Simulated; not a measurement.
Input, command and steps of a relaxation.

```yaml
crystal:
  lattice:
    - [-4.216773435, 4.216773435, 0.0]
    - [0.0, 4.216773435, -4.216773435]
    - [-4.216773435, 0.0, -4.216773435]
  atoms:
    - { symbol: Cu, position: [0.5, 0.0, 0.5] }
    - { symbol: Cu, position: [0.0, 0.5, 0.0] }
    - { symbol: Cu, position: [0.5, 0.5, 0.0] }
    - { symbol: Pb, position: [0.0, 0.0, 0.5] }
    - { symbol: Pb, position: [0.5, 0.0, 0.0] }
    - { symbol: Pb, position: [0.0, 0.5, 0.5] }
    - { symbol: Pt, position: [0.5, 0.5, 0.5] }
    - { symbol: Pt, position: [0.0, 0.0, 0.0] }
basis:
  ecutwfc: 420
kpoints:
  mp_grid: { grid: [8, 8, 8] }
hamiltonian:
  xc: pbe
scf:
  occupations: { method: gaussian, width: 0.1 }
output:
  forces: true
  stress: true
  eigenvalues: true
  write_density: true
  write_potential: true
  elf: true
  volumetric_format: npy
relax:
  adjacent_minimum: "off"
  f_tol: 0.015
  max_steps: 60
  cell: { stress_tol: 0.15 }
```

```bash
dft run input.yaml --threads 1 --pin off --max-ram 2560MiB --backend cpu --events-out ev --progress --plain --runs-dir out
```

Method: DFT PBE, scalar-relativistic, plane waves, PAW.

Of 9 frames 8 are shown, positions in Å and forces in eV/Å; the SCF threshold varies from step to step. Steps run on the plane waves of an earlier cell, with a Pulay correction in the pressure. The basis is chosen afresh for the last frame, the zero of the energies, and at times for earlier ones too; energy and pressure step there, also at an unchanged geometry.

```xyz
8
Lattice="-4.2168 4.2168 0.0000 0.0000 4.2168 -4.2168 -4.2168 0.0000 -4.2168" Properties=species:S:1:pos:R:3:forces:R:3 pbc="T T T" step=1 free_energy_over_end_meV_per_atom=45.57 pressure_GPa=1.66
Cu   -4.2168    2.1084   -2.1084    0.0000    0.0000    0.0000
Cu    0.0000    2.1084   -2.1084    0.0000    0.0000    0.0000
Cu   -2.1084    4.2168   -2.1084    0.0000    0.0000    0.0000
Pb   -2.1084    0.0000   -2.1084    0.0000    0.0000    0.0000
Pb   -2.1084    2.1084    0.0000    0.0000    0.0000    0.0000
Pb   -2.1084    2.1084   -4.2168    0.0000    0.0000    0.0000
Pt   -4.2168    4.2168   -4.2168    0.0000    0.0000    0.0000
Pt    0.0000    0.0000    0.0000    0.0000    0.0000    0.0000
8
Lattice="-4.0264 4.4218 0.0000 0.0000 4.4218 -4.3713 -4.0264 0.0000 -4.3713" Properties=species:S:1:pos:R:3:forces:R:3 pbc="T T T" step=2 free_energy_over_end_meV_per_atom=18.39 pressure_GPa=-1.45
Cu   -4.0264    2.2109   -2.1857    0.0000    0.0000    0.0000
Cu    0.0000    2.2109   -2.1857    0.0000    0.0000    0.0000
Cu   -2.0132    4.4218   -2.1857    0.0000    0.0000    0.0000
Pb   -2.0132    0.0000   -2.1857    0.0000    0.0000    0.0000
Pb   -2.0132    2.2109    0.0000    0.0000    0.0000    0.0000
Pb   -2.0132    2.2109   -4.3713    0.0000    0.0000    0.0000
Pt   -4.0264    4.4218   -4.3713    0.0000    0.0000    0.0000
Pt    0.0000    0.0000    0.0000    0.0000    0.0000    0.0000
8
Lattice="-3.8207 4.4906 0.0000 0.0000 4.4906 -4.4014 -3.8207 0.0000 -4.4014" Properties=species:S:1:pos:R:3:forces:R:3 pbc="T T T" step=3 free_energy_over_end_meV_per_atom=7.81 pressure_GPa=1.31
Cu   -3.8207    2.2453   -2.2007    0.0000    0.0000    0.0000
Cu    0.0000    2.2453   -2.2007    0.0000    0.0000    0.0000
Cu   -1.9104    4.4906   -2.2007    0.0000    0.0000    0.0000
Pb   -1.9104    0.0000   -2.2007    0.0000    0.0000    0.0000
Pb   -1.9104    2.2453    0.0000    0.0000    0.0000    0.0000
Pb   -1.9104    2.2453   -4.4014    0.0000    0.0000    0.0000
Pt   -3.8207    4.4906   -4.4014    0.0000    0.0000    0.0000
Pt    0.0000    0.0000    0.0000    0.0000    0.0000    0.0000
8
Lattice="-3.6995 4.6099 0.0000 0.0000 4.6099 -4.4638 -3.6995 0.0000 -4.4638" Properties=species:S:1:pos:R:3:forces:R:3 pbc="T T T" step=4 free_energy_over_end_meV_per_atom=3.06 pressure_GPa=0.62
Cu   -3.6995    2.3050   -2.2319    0.0000    0.0000    0.0000
Cu    0.0000    2.3050   -2.2319    0.0000    0.0000    0.0000
Cu   -1.8497    4.6099   -2.2319    0.0000    0.0000    0.0000
Pb   -1.8497    0.0000   -2.2319    0.0000    0.0000    0.0000
Pb   -1.8497    2.3050    0.0000    0.0000    0.0000    0.0000
Pb   -1.8497    2.3050   -4.4638    0.0000    0.0000    0.0000
Pt   -3.6995    4.6099   -4.4638    0.0000    0.0000    0.0000
Pt    0.0000    0.0000    0.0000    0.0000    0.0000    0.0000
8
Lattice="-3.6494 4.7021 0.0000 0.0000 4.7021 -4.4641 -3.6494 0.0000 -4.4641" Properties=species:S:1:pos:R:3:forces:R:3 pbc="T T T" step=5 free_energy_over_end_meV_per_atom=2.04 pressure_GPa=-0.03
Cu   -3.6494    2.3511   -2.2321    0.0000    0.0000    0.0000
Cu    0.0000    2.3511   -2.2321    0.0000    0.0000    0.0000
Cu   -1.8247    4.7021   -2.2321    0.0000    0.0000    0.0000
Pb   -1.8247    0.0000   -2.2321    0.0000    0.0000    0.0000
Pb   -1.8247    2.3511    0.0000    0.0000    0.0000    0.0000
Pb   -1.8247    2.3511   -4.4641    0.0000    0.0000    0.0000
Pt   -3.6494    4.7021   -4.4641    0.0000    0.0000    0.0000
Pt    0.0000    0.0000    0.0000    0.0000    0.0000    0.0000
8
Lattice="-3.6494 4.7021 0.0000 0.0000 4.7021 -4.4641 -3.6494 0.0000 -4.4641" Properties=species:S:1:pos:R:3:forces:R:3 pbc="T T T" step=6 free_energy_over_end_meV_per_atom=0.85 pressure_GPa=0.14
Cu   -3.6494    2.3511   -2.2321    0.0000    0.0000    0.0000
Cu    0.0000    2.3511   -2.2321    0.0000    0.0000    0.0000
Cu   -1.8247    4.7021   -2.2321    0.0000    0.0000    0.0000
Pb   -1.8247    0.0000   -2.2321    0.0000    0.0000    0.0000
Pb   -1.8247    2.3511    0.0000    0.0000    0.0000    0.0000
Pb   -1.8247    2.3511   -4.4641    0.0000    0.0000    0.0000
Pt   -3.6494    4.7021   -4.4641    0.0000    0.0000    0.0000
Pt    0.0000    0.0000    0.0000    0.0000    0.0000    0.0000
8
Lattice="-3.6054 4.7921 0.0000 0.0000 4.7921 -4.4276 -3.6054 0.0000 -4.4276" Properties=species:S:1:pos:R:3:forces:R:3 pbc="T T T" step=7 free_energy_over_end_meV_per_atom=0.09 pressure_GPa=0.27
Cu   -3.6054    2.3960   -2.2138    0.0000    0.0000    0.0000
Cu    0.0000    2.3960   -2.2138    0.0000    0.0000    0.0000
Cu   -1.8027    4.7921   -2.2138    0.0000    0.0000    0.0000
Pb   -1.8027    0.0000   -2.2138    0.0000    0.0000    0.0000
Pb   -1.8027    2.3960    0.0000    0.0000    0.0000    0.0000
Pb   -1.8027    2.3960   -4.4276    0.0000    0.0000    0.0000
Pt   -3.6054    4.7921   -4.4276    0.0000    0.0000    0.0000
Pt    0.0000    0.0000    0.0000    0.0000    0.0000    0.0000
8
Lattice="-3.5923 4.8348 0.0000 0.0000 4.8348 -4.4165 -3.5923 0.0000 -4.4165" Properties=species:S:1:pos:R:3:forces:R:3 pbc="T T T" step=9 free_energy_over_end_meV_per_atom=0.00 pressure_GPa=0.06
Cu   -3.5923    2.4174   -2.2082    0.0000    0.0000    0.0000
Cu    0.0000    2.4174   -2.2082    0.0000    0.0000    0.0000
Cu   -1.7961    4.8348   -2.2082    0.0000    0.0000    0.0000
Pb   -1.7961    0.0000   -2.2082    0.0000    0.0000    0.0000
Pb   -1.7961    2.4174    0.0000    0.0000    0.0000    0.0000
Pb   -1.7961    2.4174   -4.4165    0.0000    0.0000    0.0000
Pt   -3.5923    4.8348   -4.4165    0.0000    0.0000    0.0000
Pt    0.0000    0.0000    0.0000    0.0000    0.0000    0.0000
```

It took 15 min on 1 thread of Arm Neoverse V1 (shared host), peak memory 1 GiB.

Spin–orbit coupling is left out, which can shift energies with elements as heavy as these.